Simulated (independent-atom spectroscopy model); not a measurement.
Calculated: angle-resolved photoelectron peak ratio of a uniform film on a substrate, with effective attenuation lengths from TPP-2M inelastic mean free paths (nominal band gaps) corrected for elastic scattering by the single-scattering albedo, Dirac-Hartree-Slater cross sections, magic-angle geometry in the dipole approximation. Angles are from the surface normal. Film AlN (2.97 g/cm³) on Al₂O₃ (3.95 g/cm³), photon energy 1486.7 eV, peaks N 1s (film) and O 1s (substrate).

Attenuation lengths: 2.32 nm for the film peak in the film, 2.08 nm for the substrate peak in the film and 2.06 nm in the substrate.

Task: The model is R = R∞·[1 − exp(−d/(L_f cos θ))]/exp(−d/(L_s cos θ)), with L_f and L_s the lengths of the film and substrate peaks in the film, and R∞ = 0.4348 the ratio of the two bulk signals. How thick is the film?

```csv
emission angle (°),film/substrate ratio
0,0.221
10,0.225
20,0.239
30,0.266
40,0.312
45,0.348
50,0.397
55,0.468
```

Result: d = 0.92 nm. At normal emission 1 − exp(−d/L_f) = 0.327 and exp(−d/L_s) = 0.643, which gives R ≈ 0.221.
